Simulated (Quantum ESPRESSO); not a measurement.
```
CELL_PARAMETERS angstrom
      4.68506     0.00000     0.00000
      0.00000     5.68974     0.00000
     -0.04734     0.00000     4.93833
ATOMIC_POSITIONS crystal
  O  0.25793 0.37733 0.90049
  O  0.74207 0.62267 0.09951
  O  0.74207 0.37733 0.59951
  O  0.25793 0.62267 0.40049
  O  0.21637 0.89211 0.93483
  O  0.78363 0.10789 0.06517
  O  0.78363 0.89211 0.56517
  O  0.21637 0.10789 0.43483
  Mg 0.50000 0.33070 0.25000
  Mg 0.50000 0.66930 0.75000
  W  0.00000 0.81885 0.25000
  W  0.00000 0.18115 0.75000
```

The geometry is that of Materials Project entry mp-18875, symmetrised and not relaxed again.

**Question.** What does PBEsol (pw.x of Quantum ESPRESSO, ONCV potentials, scalar-relativistic) give for the electronic structure near the Fermi level?

**Answer.** The PBEsol gap is indirect, 3.33 eV, from X to Z; the smallest direct gap is 3.42 eV. Spin-orbit coupling is left out, which matters for elements this heavy: edges can move by tenths of an eV.

The structure is a Materials Project entry; no match was found in the copy of COD used, and its stability was not checked.
